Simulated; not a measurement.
SiS2:
```xyz
6
Lattice="-2.7709 4.8239 2.7614 2.7709 -4.8239 2.7614 2.7709 4.8239 -2.7614" Properties=species:S:1:pos:R:3 pbc="T T T"
S      1.6080     3.6910     2.7614
S      1.1630    -1.1329     2.7614
S      1.6080     5.9568     0.0000
S      1.1630     1.1329     0.0000
Si     0.0000     0.0000     4.1422
Si     0.0000     0.0000     1.3807
```

Relaxed with r²SCAN+D4. Independent-particle spectrum: no excitons, no local fields, no scissors shift; 0.1 eV broadening; ε₁ of the summed bands alone.

Task: Tabulate the dielectric function from plane-wave PAW r²SCAN+D4.

Result: 

| E (eV) | ε₁ xx | ε₂ xx | ε₁ yy | ε₂ yy | ε₁ zz | ε₂ zz |
|---|---|---|---|---|---|---|
| 0.0 | 4.19 | 0.00 | 4.22 | 0.00 | 5.14 | 0.00 |
| 0.3 | 4.20 | 0.00 | 4.22 | 0.00 | 5.15 | 0.00 |
| 0.6 | 4.21 | 0.00 | 4.24 | 0.00 | 5.17 | 0.00 |
| 0.9 | 4.24 | 0.00 | 4.26 | 0.00 | 5.21 | 0.00 |
| 1.2 | 4.28 | 0.00 | 4.30 | 0.00 | 5.26 | 0.00 |
| 1.5 | 4.33 | 0.00 | 4.35 | 0.00 | 5.34 | 0.00 |
| 1.8 | 4.39 | 0.00 | 4.42 | 0.00 | 5.43 | 0.00 |
| 2.1 | 4.47 | 0.00 | 4.50 | 0.00 | 5.55 | 0.00 |
| 2.4 | 4.57 | 0.00 | 4.61 | 0.00 | 5.69 | 0.00 |
| 2.7 | 4.69 | 0.00 | 4.74 | 0.00 | 5.87 | 0.00 |
| 3.0 | 4.84 | 0.00 | 4.91 | 0.00 | 6.09 | 0.00 |
| 3.3 | 5.04 | 0.00 | 5.14 | 0.00 | 6.37 | 0.00 |
| 3.6 | 5.33 | 0.00 | 5.50 | 0.03 | 6.74 | 0.01 |
| 3.9 | 5.79 | 0.08 | 5.92 | 0.27 | 7.25 | 0.03 |
| 4.2 | 6.21 | 0.49 | 6.42 | 0.56 | 7.98 | 0.28 |
| 4.5 | 6.55 | 1.41 | 6.98 | 1.67 | 8.37 | 0.98 |
| 4.8 | 6.43 | 1.44 | 5.86 | 2.52 | 9.20 | 1.36 |
| 5.1 | 6.82 | 1.50 | 5.82 | 1.66 | 9.45 | 0.98 |
| 5.4 | 8.21 | 3.30 | 6.75 | 2.19 | 11.87 | 1.18 |
| 5.7 | 6.08 | 4.23 | 7.01 | 3.04 | 16.48 | 3.58 |
| 6.0 | 4.45 | 3.77 | 5.66 | 4.11 | 16.26 | 15.27 |
| 6.3 | 5.42 | 2.48 | 6.03 | 4.55 | 3.66 | 14.10 |
| 6.6 | 6.40 | 2.03 | 5.14 | 3.06 | 4.79 | 9.03 |
| 6.9 | 8.25 | 5.86 | 7.47 | 3.76 | 6.62 | 10.48 |
| 7.2 | 6.53 | 6.07 | 7.07 | 6.69 | 6.44 | 14.72 |
| 7.5 | 5.14 | 6.75 | 5.01 | 7.85 | -0.17 | 13.90 |
| 7.8 | 5.01 | 6.12 | 3.44 | 7.14 | -1.04 | 15.02 |
| 8.1 | 5.98 | 7.82 | 3.73 | 7.50 | -6.72 | 11.53 |
| 8.4 | 3.82 | 10.46 | 3.50 | 7.52 | -6.17 | 7.48 |
| 8.7 | 1.42 | 9.24 | 2.17 | 8.28 | -4.79 | 5.52 |
| 9.0 | -0.52 | 10.08 | -0.76 | 8.61 | -3.99 | 4.83 |
| 9.3 | -2.93 | 8.20 | -0.63 | 6.62 | -3.90 | 4.83 |
| 9.6 | -3.15 | 5.17 | -0.74 | 6.36 | -4.46 | 3.65 |
| 9.9 | -1.31 | 4.47 | -1.75 | 6.55 | -3.43 | 3.02 |
| 10.2 | -1.43 | 5.17 | -2.77 | 5.32 | -3.74 | 2.68 |
| 10.5 | -2.08 | 4.38 | -2.49 | 3.71 | -3.27 | 1.90 |
| 10.8 | -2.04 | 4.43 | -1.78 | 3.58 | -2.63 | 1.48 |
| 11.1 | -2.62 | 3.65 | -2.60 | 3.56 | -2.45 | 1.49 |
| 11.4 | -2.54 | 2.90 | -1.82 | 2.51 | -2.25 | 1.02 |
| 11.7 | -2.47 | 2.43 | -1.60 | 2.72 | -1.83 | 0.81 |
| 12.0 | -2.14 | 1.97 | -1.82 | 2.43 | -1.45 | 0.79 |

Task: From ε at 5.5 eV (xx: 7.22 + 4.33i), find n, k, the normal reflectivity and the absorption coefficient.

Result: n = 2.80, k = 0.774, R = 26 %, α = 2kE/ħc = 430000 cm⁻¹.

With all bands, ε∞ without local fields is 4.22 (xx), 4.24 (yy), 5.16 (zz). DFPT, with local fields, gives 3.34 (xx), 3.49 (yy), 4.78 (zz).

Space group Ibam. The r²SCAN+D4 relaxation kept the symmetry of its start; of distortions, only those at the zone centre were tested.

Potentials: the later of the program's two PAW sets.
